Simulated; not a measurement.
**CaClF: reading a single point**

```yaml
crystal:
  lattice:
    - [3.88627, 0.00000, 0.00000]
    - [0.00000, 3.88627, 0.00000]
    - [0.00000, 0.00000, 6.80447]
  atoms:
    - { symbol: Ca, position: [0.25000, 0.25000, 0.19620] }
    - { symbol: Ca, position: [0.75000, 0.75000, 0.80380] }
    - { symbol: Cl, position: [0.25000, 0.25000, 0.64320] }
    - { symbol: Cl, position: [0.75000, 0.75000, 0.35680] }
    - { symbol: F, position: [0.75000, 0.25000, 0.00000] }
    - { symbol: F, position: [0.25000, 0.75000, 0.00000] }
```

Level: r2SCAN, no spin polarisation; 500 eV; 7×7×4 Γ-centred mesh; fermi-dirac occupations (width 0.1 eV); the program, fixed geometry.

Question: Metal or insulator? Give the gap.

Answer: The gap is 6.26 eV, direct at the points sampled.

Question: Describe some of the short contacts.

Answer: Ca–F at 2.36 Å: least valence density 0.22 e/Å³ and ELF 0.05 there, a closed-shell (ionic or weak) contact. F–F at 2.75 Å: least valence density 0.09 e/Å³ and ELF 0.03 there, a closed-shell (ionic or weak) contact. Cl–Ca at 2.96 Å: least valence density 0.11 e/Å³ and ELF 0.04 there, a closed-shell (ionic or weak) contact. These are pseudo-fields; inside the PAW spheres they differ from the all-electron ones.

Question: What does the stress say?

Answer: The pressure is -0.4 GPa (compression positive), so with the atoms held at these fractions the cell is close to zero pressure.

Question: What is the formation energy?

Answer: -3.52 eV an atom against the elements' usual phases (free molecules for gases, crystals otherwise, with no correction for O₂ or N₂), so it is bound against them; other compounds may still compete. Relaxing would lower it.

Question: Give the Bader charges.

Answer: Bader charges in e: Ca +1.67, Cl -0.82, F -0.85. In the mean Ca gives up most and F takes most.

Question: Which atom feels the largest force, and which way?

Answer: The largest is on Ca2 (and as large on other atoms): 0.12 eV/Å, components (0.00, 0.00, 0.12). It makes 56° with the line to a nearest neighbour, F5 at 2.36 Å.

Origin: a database entry at a rescaled volume.

The run behind this (6 atoms in its input) took 33 s of wall time on one thread (processor not recorded). The program was a development build.
